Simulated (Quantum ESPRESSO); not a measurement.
```
CELL_PARAMETERS angstrom
      3.97011     0.00000     0.00000
     -1.98506     3.43822     0.00000
      0.00000     0.00000    16.10000
ATOMIC_POSITIONS crystal
  Br 0.66667 0.33333 0.09638
  Br 0.33333 0.66667 0.90362
  Cd 0.00000 0.00000 0.00000
```

The layer was cut from Materials Project entry mp-568690 and relaxed with PBEsol in a cell 16.1 Å high, with the Coulomb interaction truncated along z.

### Question
What does PBEsol (pw.x of Quantum ESPRESSO, ONCV potentials, with spin-orbit coupling) give for the electronic structure near the Fermi level?

### Answer
The PBEsol gap is direct, 3.18 eV at Γ. The valence-band maximum lies 7.02 eV below the vacuum level. 

This is a model layer cut from the bulk structure; whether it is stable on its own was not checked.
